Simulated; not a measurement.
EuTiS$_{2}$ in space group P-3m1 (No. 164; S on 2d, Ti on 1a, Eu on 1b) under volume change, DFT-PBE+D3(BJ) with PAW potentials, shape and atoms relaxed at each volume.

```tsv
V (Å³/atom)	E − E(relaxed) (meV/atom)	P (GPa)
16.963	49.7	10.34
17.522	20.8	6.33
18.081	(withheld)	(withheld)
18.641	0.0	0.00
19.200	4.4	-2.45
19.759	16.6	-4.51
20.318	(withheld)	(withheld)
```

Q: Fill in the missing entries.

A: 
- 20.318, E − E(relaxed) (meV/atom): 35.5
- 20.318, P (GPa): -6.28
- 18.081, E − E(relaxed) (meV/atom): 4.9
- 18.081, P (GPa): 2.90

Q: What does a third-order Birch–Murnaghan fit give for V₀, B₀ and B′?

A: V₀ = 18.64 Å³/atom, B₀ = 88.6 GPa, B′ = 4.5.

The cell is a constructed one: a structure type filled with these elements; neither database checked (COD, Materials Project) lists it. Whether it is the stable phase at ambient conditions was not checked. The cell was relaxed with PBE+D3(BJ) under the symmetry of its start; whether a distortion lowers the energy is not shown. Magnetic state: ferromagnetic, chosen from 4 collinear starts compared on coarse meshes (ties went to the first, and starts can fall back to one state), not a proven ground state. The 4f shell is in the valence, and the state reached may lie above the lowest one. No Hubbard U is applied. Spin–orbit coupling is left out wherever it is not named.

Potentials: the later of the program's two PAW sets.
